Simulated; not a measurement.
GeTe:
```
CELL_PARAMETERS angstrom
      0.00000     2.98650     2.98650
      2.98650     0.00000     2.98650
      2.98650     2.98650     0.00000
ATOMIC_POSITIONS crystal
  Te 0.00000 0.00000 0.00000
  Ge 0.50000 0.50000 0.50000
```

Relaxed with HSE06.

### Question
Give the Bader charges and basin volumes of the independent atoms, DFT-HSE06 with PAW potentials.

### Answer


```csv
atom,Bader charge (e),Bader volume (Å³)
Te1,-0.52,33.3
Ge2,+0.52,19.9
```

Space group Fm-3m (rock salt). This is a known high-temperature phase of the composition, computed here at zero pressure and temperature. The HSE06 relaxation kept the symmetry of its start; its stability against distortions is not shown here. Scalar-relativistic: spin–orbit coupling is off unless named, which matters more the heavier the elements.

Potentials: the later of the program's two PAW sets.
